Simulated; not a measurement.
# Notes on ZnNi$_{4}$

```xyz
5
Lattice="0.0000 0.0000 3.5603 2.8570 -2.8570 1.7801 2.8570 2.8570 -1.7801" Properties=species:S:1:pos:R:3 pbc="T T T"
Zn    0.0000    0.0000    0.0000
Ni    3.9998   -0.5714    1.7801
Ni    3.4284    1.1428    0.0000
Ni    1.7142    0.5714    1.7801
Ni    2.2856   -1.1428    3.5603
```

Method: PBE, no spin polarisation; PAW, plane waves to 420 eV, 8×8×8 Γ-centred mesh, gaussian occupations (width 0.057 eV), atoms fixed.

**Electronic structure.** It is a metal, with about 9.8 states/eV a cell as the mean within 0.25 eV of the Fermi level, mostly Ni d (96 %).
**Forces.** The largest is on Ni5 (and as large on other atoms): 0.22 eV/Å, components (0.04, 0.22, 0.00). It makes 129° with the line to a nearest neighbour, Zn1 at 2.54 Å.
**Charges.** Bader charges in e: Zn +0.28, Ni -0.07. In the mean Zn gives up most and Ni takes most.
**Contacts.** Zn–Ni at 2.54 Å: least valence density 0.28 e/Å³ and ELF 0.24 there. Ni–Ni at 2.54 Å: least valence density 0.29 e/Å³ and ELF 0.25 there. These are pseudo-fields; inside the PAW spheres they differ from the all-electron ones.
**Formation energy.** -0.07 eV an atom against the elements' usual phases (free molecules for gases, crystals otherwise, with no correction for O₂ or N₂), so it is bound against them; other compounds may still compete. Relaxing would lower it.

Origin: a known structure type with other elements, at an estimated volume, so it need not be a known compound. Caveats: no spin polarisation, so a magnetic state may lie lower.

Cost: the run behind this (5 atoms in its input) needed 39 s on one thread (processor not recorded). The program was a development build.
